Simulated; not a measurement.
# Cd started on a Sr site next to Sr started on a Ti site in cubic perovskite SrTiO3, 40 atoms, charge 0

Method: DFT, PBEsol, PAW, plane waves.

Command:

```sh
dft run in.yaml --threads 2 --pin off --max-ram 20900MiB --runs-dir r --events-out ev --progress --plain --backend cuda --devices 0, --max-vram 18GiB
```

The input less its lattice and atoms:

```yaml
crystal:
  symmetry: { detect: false }
kpoints:
  mp_grid: { grid: [1, 1, 1], shift: [0.25, 0.25, 0.25] }
hamiltonian:
  xc: pbesol
scf:
  occupations: { method: fermi_dirac, width: 0.01 }
relax:
  f_tol: 0.03
  max_steps: 80
  escape_saddle: false
  adjacent_minimum: "off"
output:
  forces: true
  eigenvalues: true
  populations: true
```

Start:

```xyz
40
Lattice="7.7828 0.0000 0.0000 0.0000 7.7828 0.0000 0.0000 0.0000 7.7828" Properties=species:S:1:pos:R:3 pbc="T T T"
Sr    7.7558    0.0240    7.7414
Sr    7.7822    0.0034    3.8623
Sr    7.7768    3.9066    0.0062
Sr    0.0151    3.8779    3.8669
Sr    3.9283    7.7645    0.0090
Sr    3.9000    0.0168    3.8810
Sr    3.8527    3.8783    7.7769
Sr    1.9469    1.9435    1.9271
Cd    3.8697    3.8680    3.9282
Ti    1.9516    1.9244    5.8274
Ti    1.9549    5.8633    1.9370
Ti    1.9649    5.8162    5.8378
Ti    5.7824    1.9456    1.9092
Ti    5.8318    1.9501    5.8548
Ti    5.8222    5.8423    1.9778
Ti    5.8463    5.8623    5.8298
O     1.9768    1.8924    7.7681
O     1.9281    1.9296    3.9031
O     1.9745    5.8882    7.7629
O     1.9535    5.8515    3.9281
O     5.8215    1.9254    7.7746
O     5.8660    1.9468    3.9024
O     5.8378    5.8316    0.0116
O     5.8322    5.8068    3.8949
O     7.7648    1.9374    1.9515
O     0.0535    1.9546    5.8454
O     7.7801    5.8298    1.9460
O     0.0026    5.8632    5.8158
O     3.8940    1.9148    1.9591
O     3.8692    1.9408    5.8229
O     3.9010    5.8324    1.9689
O     3.9028    5.8470    5.8413
O     1.9259    0.0104    1.9469
O     1.9485    7.7675    5.7937
O     1.9168    3.8946    1.9452
O     1.9227    3.8690    5.8637
O     5.8248    0.0070    1.9573
O     5.8647    7.7694    5.8332
O     5.8340    3.9116    1.9750
O     5.8455    3.9021    5.8194
```

Steps:

| step | energy less the first (eV) | largest force component (eV/Å) |
| --- | --- | --- |
| start | 0.000 | 6.544 |
| 1 | -2.865 | 2.268 |
| 2 | -3.640 | 0.691 |
| 3 | -4.117 | 1.061 |
| 4 | -4.788 | 0.975 |
| 5 | -5.371 | 0.670 |
| 6 | -5.747 | 0.334 |
| 7 | -5.908 | 0.233 |
| 8 | -6.039 | 0.417 |
| 9 | -6.100 | 0.276 |
| 10 | -6.159 | 0.246 |
| 11 | -6.220 | 0.223 |
| 12 | -6.250 | 0.424 |
| 13 | -6.294 | 0.266 |
| 14 | -6.331 | 0.207 |
| 15 | -6.412 | 0.603 |
| 16 | -6.745 | 1.894 |
| 17 | -7.178 | 1.062 |
| 18 | -7.236 | 1.046 |
| 19 | -7.367 | 0.573 |
| 20 | -7.410 | 0.326 |
| 21 | -7.430 | 0.098 |
| 22 | -7.434 | 0.049 |
| 23 | -7.435 | 0.028 |

A structure on the way, about -6.25 eV from the start:

```xyz
40
Lattice="7.7828 0.0000 0.0000 0.0000 7.7828 0.0000 0.0000 0.0000 7.7828" Properties=species:S:1:pos:R:3 pbc="T T T"
Sr    0.0746    7.7527    7.7217
Sr    0.0238    0.0176    3.9197
Sr    7.7033    3.8596    7.7053
Sr    7.7484    3.9995    3.8426
Sr    3.9569    7.6305    7.7065
Sr    3.9437    7.6382    4.0041
Sr    3.9348    3.8357    7.7135
Sr    2.1375    1.9881    2.0278
Cd    4.0567    4.0747    4.1252
Ti    1.9962    2.0185    5.8069
Ti    2.0768    5.7727    1.9527
Ti    1.9474    5.8277    5.8693
Ti    5.8454    1.8793    1.8598
Ti    5.8870    1.9257    5.7278
Ti    5.8540    5.8353    1.9278
Ti    5.8759    5.8219    5.8582
O     2.1955    1.4894    7.5972
O     1.3136    2.0614    4.1221
O     1.8648    6.0553    7.7439
O     2.2126    5.4376    3.9240
O     5.4607    1.9333    7.7748
O     6.1638    1.9057    3.9110
O     5.9996    5.8964    7.7520
O     5.6370    5.7895    3.8641
O     7.6160    1.7186    1.5990
O     7.6966    1.8621    6.1724
O     7.6924    6.1140    2.0658
O     0.0130    5.8503    5.6371
O     4.2202    2.8532    2.3242
O     3.8555    2.0649    5.4386
O     3.9086    5.6415    1.6548
O     3.9191    5.7382    5.9737
O     2.0711    7.5515    2.4075
O     2.0125    7.6842    5.5767
O     1.4028    4.0948    1.7542
O     1.8836    3.8553    6.1640
O     5.4449    0.0512    1.9867
O     5.7427    7.7574    5.8151
O     6.1503    3.9859    1.8819
O     5.8842    3.8903    5.8424
```

End:

```
Sr Cd Ti O
1.0
     7.78282    0.00000    0.00000
     0.00000    7.78282    0.00000
     0.00000    0.00000    7.78282
Sr Cd Ti O
8 1 7 24
Direct
  0.02320 0.99903 0.99791
  0.01286 0.00390 0.49956
  0.99938 0.49564 0.99325
  0.00050 0.50744 0.49379
  0.49957 0.98077 0.98701
  0.49733 0.97116 0.52013
  0.50284 0.49657 0.97973
  0.30991 0.26236 0.26846
  0.50652 0.52196 0.55272
  0.25577 0.25403 0.74553
  0.26527 0.74016 0.24890
  0.24750 0.74679 0.75232
  0.76672 0.23052 0.24109
  0.75830 0.24561 0.73962
  0.74479 0.76376 0.25565
  0.75845 0.74989 0.75759
  0.28887 0.21251 0.97879
  0.17774 0.26135 0.52472
  0.22818 0.76604 0.99260
  0.28630 0.70579 0.50144
  0.69710 0.23908 0.00508
  0.78873 0.24177 0.49900
  0.77421 0.75457 0.99656
  0.71307 0.73373 0.49560
  0.98763 0.22441 0.20987
  0.98666 0.23932 0.79539
  0.97718 0.77229 0.27076
  0.99788 0.75050 0.71748
  0.58322 0.41646 0.29000
  0.49617 0.26422 0.69115
  0.49858 0.73013 0.20343
  0.50031 0.74097 0.77082
  0.25926 0.97412 0.28644
  0.25297 0.98884 0.72330
  0.18893 0.51958 0.22676
  0.23836 0.49704 0.77862
  0.69167 0.00316 0.26088
  0.73663 0.99437 0.74386
  0.74616 0.49541 0.24423
  0.75321 0.49675 0.75537
```

Self-consistency was reached.

Time: 120 s of wall time on one NVIDIA H100 with 2 processor threads, on a host shared with other runs; peak host memory 1.4 GiB.

**Question.** How much energy did the relaxation gain, and which atom moved most?

**Answer.** 7.43 eV in 23 steps, from a start with small random displacements (the gain also holds any tilting of the ideal host); atom 29 (O) moved 1.50 Å, the median atom 0.22 Å (drift of the whole cell removed).

The run had no spin, and a state with a moment may lie lower. The one k point has no symmetry partners, which can distort the end along one axis.
